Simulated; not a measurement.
**CrB-type SrPb**

The computed numbers are results of PBE, scalar-relativistic (no spin polarisation) in a plane-wave PAW code at 420 eV, Γ-centred 8×8×8 mesh, 0.05 eV Gaussian smearing. The datasets are the program's generated set soft_2.

```
Sr Pb
1.0
     2.56139   -6.20141    0.00000
     2.56139    6.20141    0.00000
     0.00000    0.00000    4.71138
Sr Pb
2 2
Direct
  0.86662 0.13338 0.25000
  0.13338 0.86662 0.75000
  0.58459 0.41541 0.25000
  0.41541 0.58459 0.75000
```

The start was a prototype's sites filled with these elements; the Crystallography Open Database holds the compound in this structure.

The run above is the reference. The same cell was run again with other input settings; several of them aren't fit for production, so the rows show the settings' effect and aren't properties of the material.

| keys changed | outcome | ΔE (meV/atom) | P (GPa) | gap on the mesh (eV) | cell moment (μB) | largest force component (eV/Å) | SCF iterations | rough core-seconds | new warnings |
| --- | --- | --- | --- | --- | --- | --- | --- | --- | --- |
| none (reference) | converged | 0.0 | 0.0 | metal | – | 0.005 | – | – | – |
| basis.ecutwfc: 420 → "14.7 Ry"; scf.eigensolver.kind: "davidson"; kpoints.mp_grid.shift: [0.5, 0.5, 0.5] | converged | 2962.0 | 0.5 | metal | – | 0.359 | 8 | 6 | cutoff below recommended |
| scf.lower_state_search: "off"; basis.ecutwfc: 420 → "44.1 Ry" | converged | -0.4 | 0.0 | metal | – | 0.005 | 7 | 30 | – |
| scf.initial_density.chi_scale: 0.3; basis.ecutrho_ratio: 4 → 12 | converged | 0.0 | 0.0 | metal | – | 0.005 | 10 | 30 | – |
| scf.eigensolver.kind: "davidson"; basis.precision: "f64"; scf.mixing.algorithm: "broyden"; scf.mixing.beta: 0.1; scf.mixing.ndim: 8 | converged | 0.0 | 0.0 | metal | – | 0.005 | 13 | 29 | – |

These changes also left energy (to 0.1 meV/atom), pressure, gap, moment and forces as in the reference: crystal.symmetry: {"detect": false} | basis.xc_grid: 3; accuracy: "medium" | scf.eigensolver.kind: "davidson".

ΔE is the energy with the smearing extrapolated to zero. It is left out where the change alters the Hamiltonian or the spin treatment. The varied runs start from atomic densities (corrected by the program's trained start where that serves), with the default search for lower states unless a row changes it.

(1) What happens with these changes: hamiltonian.xc: "pbe" → "r2scan"; scf.eigensolver.kind: "davidson"; basis.precision: "f64"?

Answer:

(1) outcome converged, P (GPa) -0.8, gap on the mesh (eV) metal, largest force component (eV/Å) 0.123, SCF iterations 8, rough core-seconds 30, new warnings cutoff below recommended.


1 further run (cut off, refused for memory, with changed atoms or starts, or in doubt) is left out.

Of the reference: For elements this heavy, spin–orbit coupling would shift levels and gaps; it isn't included here. The relaxed cell is 5 % larger in volume than the cell of this structure in the Crystallography Open Database (35.66 Å³/atom, 1967).

Hardware used for the timed runs behind this: 2 threads of Intel Xeon 6975P-C (Granite Rapids). The hosts were shared, and the program was a development build.
